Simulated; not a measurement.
GeO₂ in space group P3_221 (No. 154; Ge on 3a, O on 6c) under volume change, DFT-HSE06 with PAW potentials, shape and atoms relaxed at each volume.

```csv
V (Å³/atom),E − E(relaxed) (meV/atom),P (GPa),gap on the k-mesh (eV)
12.798,15.4,4.14,5.63
13.220,?,?,?
13.642,?,?,?
14.064,0.0,0.02,5.49
14.486,1.3,-1.05,5.43
14.908,5.3,-1.96,5.36
15.330,11.6,-2.82,5.28
```

Q: Fill in the missing entries.

A: 
- 13.220, E − E(relaxed) (meV/atom): 6.6
- 13.220, P (GPa): 2.61
- 13.220, gap on the k-mesh (eV): 5.59
- 13.642, E − E(relaxed) (meV/atom): 1.6
- 13.642, P (GPa): 1.23
- 13.642, gap on the k-mesh (eV): 5.54

Q: What does a third-order Birch–Murnaghan fit give for V₀, B₀ and B′?

A: V₀ = 14.07 Å³/atom, B₀ = 37.7 GPa, B′ = 3.2.

Q: How does the gap respond to pressure near equilibrium?

A: dE_g/d ln V ≈ -2.0 eV, so dE_g/dP = −(dE_g/d ln V)/B₀ ≈ 52 meV/GPa (for the gap sampled on this mesh).

Symmetry was held in the HSE06 relaxation. Scalar-relativistic: spin–orbit coupling is off unless named, which matters more the heavier the elements.

Potentials: the later of the program's two PAW sets.
